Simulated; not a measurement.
PbBrF in space group P4/nmm (No. 129; Pb on 2c, Br on 2c, F on 2a) under volume change, the unnamed program at the r²SCAN+D4 level (PAW), shape and atoms relaxed at each volume.

| V (Å³/atom) | E − E(relaxed) (meV/atom) | P (GPa) | gap on the k-mesh (eV) |
|---|---|---|---|
| 20.176 | [?] | [?] | [?] |
| 20.841 | 12.8 | 3.39 | 2.99 |
| 21.507 | 2.9 | 1.47 | 2.98 |
| 22.172 | 0.0 | 0.00 | 2.97 |
| 22.837 | [?] | [?] | [?] |
| 23.502 | 7.1 | -1.36 | 3.03 |
| 24.167 | 13.1 | -1.45 | 3.15 |

Problem. Fill in the missing entries.

Solution. 
- 22.837, E − E(relaxed) (meV/atom): 2.2
- 22.837, P (GPa): -0.96
- 22.837, gap on the k-mesh (eV): 2.97
- 20.176, E − E(relaxed) (meV/atom): 31.7
- 20.176, P (GPa): 5.79
- 20.176, gap on the k-mesh (eV): 2.98

Problem. What does a third-order Birch–Murnaghan fit give for V₀, B₀ and B′?

Solution. V₀ = 22.20 Å³/atom, B₀ = 34.9 GPa, B′ = 13.1. These are parameters of a fit over the whole range, not sound values for the equilibrium crystal: in the expanded cells the layers come apart (from the relaxed cell to the largest, c grows from 7.64 to 8.44 Å while a shrinks from 4.17 to 4.14 Å), which a Birch–Murnaghan curve describes poorly. B₀ and B′ thus depend on the volumes fitted.

The first step of the workflow began from a Materials Project structure, measured or hypothetical; the Crystallography Open Database files this formula in space group No. 129, but the cells were not matched. Its standing as an ambient phase is unchecked. Symmetry was held in the r²SCAN+D4 relaxation; whether a distortion lowers the energy is not shown. Spin–orbit coupling is left out wherever it is not named.

Potentials: the later of the program's two PAW sets.
